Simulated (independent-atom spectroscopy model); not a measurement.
Simulated ion backscattering from a thin film (Rutherford cross sections with L'Ecuyer screening, mean atomic weights, no energy loss or resonances); ideal resolution, and atoms about as light as the ion give no peak. Conditions: 2 MeV ⁴He ions, scattering angle 170°.

Question: Which composition gives this spectrum?

| energy (keV) | relative intensity |
| --- | --- |
| 1131 | 5.0 |
| 1557 | 22.3 |
| 1826 | 100.0 |

In this model the signal per atom, relative to the largest, is 0.0379 for the peak at 1131, 0.167 for the peak at 1557, 1.00 for the peak at 1826.

A. LuSiCu
B. Lu₃Si₄Cu₄
C. LuSi₂Cu₂
D. Lu₃Si₂Cu₂

Answer: B. Assignments: 1131 Si, 1557 Cu, 1826 Lu. Intensity over signal per atom gives Si 5.0/0.0379 ≈ 130, Cu 22.3/0.167 ≈ 130, Lu 100.0/1.00 ≈ 100, in the ratio 4 : 4 : 3.
